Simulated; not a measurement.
Li2O2 in space group P6_3/mmc (No. 194; Li on 2a, Li on 2c, O on 4f) at seven volumes, PBEsol (plane waves, PAW), shape and atoms relaxed at each. One row is withheld.

```tsv
V (Å³/atom)	P (GPa)	gap on the k-mesh (eV)
7.267	8.84	2.33
7.507	?	?
7.746	2.50	2.24
7.986	0.02	2.20
8.225	-2.11	2.16
8.465	-3.91	2.12
8.705	-5.45	2.08
```

Problem. Fit the shown pressures and predict the withheld one.

Solution. P = (3/2)B₀(x^(7/2) − x^(5/2))[1 + (3/4)(B′ − 4)(x − 1)] with x = (V₀/V)^(2/3). Least squares on the six rows gives V₀ = 7.987 Å³/atom, B₀ = 76.3 GPa, B′ = 4.31. At V = 7.507, x = 1.0422 and P = 5.41 GPa. The run itself gave 5.42 GPa.

Problem. Do the same for the gap.

Solution. A parabola in y = ln(V/V₀) gives E_g = 2.20 + (-1.4)y + (0)y² eV; at y = -0.0620 the fit, before its coefficients are rounded, gives 2.28 eV. The run gave 2.29 eV.

The workflow started from a Materials Project entry (that database holds measured and hypothetical structures alike); the Crystallography Open Database files this formula in space group No. 194, but the cells were not matched. Its standing as an ambient phase is unchecked. Symmetry was held in the PBEsol relaxation; whether a distortion lowers the energy is not shown.

Potentials: the later of the program's two PAW sets.
